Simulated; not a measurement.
According to plane-wave PAW PBEsol, MoPt in the L1₀ or tetragonal B2 structure (P4/mmm) relaxes to a = 2.700 Å, c = 4.090 Å. Pt has 12 nearest neighbours from 2.70 Å (cuboctahedral); Mo has 12 nearest neighbours from 2.70 Å (cuboctahedral). Against the elements it lies at -0.29 eV/atom, with no fitted shifts.

Electronic character: metallic (no gap). Gap from PBEsol with spin–orbit coupling: none (metallic).

An equation-of-state fit gives a bulk modulus of 301 GPa. The highest mode at Γ lies at 5.69 THz.

The start of the workflow was typed in or built on a structure type; neither database checked (COD, Materials Project) lists it. Whether it is the stable phase at ambient conditions was not checked. The cell was relaxed with PBEsol under the symmetry of its start; of distortions, only those at the zone centre were tested. No spin polarisation was allowed. As this level gives no gap, phonon frequencies hold no LO–TO term and depend on the k-mesh and smearing (Fermi–Dirac, 0.1 eV here). Axis ratios of metals converge slowly with the k-mesh, so a and c are less sure than the volume. The references are the lowest solids computed at this level, not always the standard phases. Scalar-relativistic: spin–orbit coupling is off unless named, which matters more the heavier the elements.

Potentials: the earlier of the program's two PAW sets. The files were generated under PBE; for other functionals the program regenerates the frozen cores, and for LDA and PBEsol the local potential too.
